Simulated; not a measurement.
Data:

MgCl₂:
```yaml
crystal:
  lattice:
    - [1.82143, 1.05160, 6.08446]
    - [-1.82143, 1.05160, 6.08446]
    - [0.00000, -2.10320, 6.08446]
  atoms:
    - { symbol: Mg, position: [0.00000, 0.00000, 0.00000] }
    - { symbol: Cl, position: [0.25855, 0.25855, 0.25855] }
    - { symbol: Cl, position: [0.74145, 0.74145, 0.74145] }
```

This is the r²SCAN-relaxed structure. Cartesian axes are those of the cell as given.

All from r²SCAN (plane waves, PAW), unless another level is named. Estimate the band gap.

6.47 eV (smallest direct gap 6.47 eV).

Give the formation energy from the elements (no fitted shifts).

-2.09 eV/atom.

Give the valence-band maximum.

off the standard path, at k = (-0.052, 0.010, 0.042).

What about the conduction-band minimum?

at Γ.

Space group R-3m. The workflow started from a Materials Project entry (that database holds measured and hypothetical structures alike); the Crystallography Open Database files this formula in space group No. 166, but the cells were not matched. Its standing as an ambient phase is unchecked. Symmetry was held in the r²SCAN relaxation; whether a distortion lowers the energy is not shown. A crystal of weakly bound layers computed without a dispersion correction: the cell and the soft elastic constants depend strongly on that. The references are the lowest solids computed at this level, not always the standard phases (solids in place of the gases).

Potentials: the later of the program's two PAW sets.
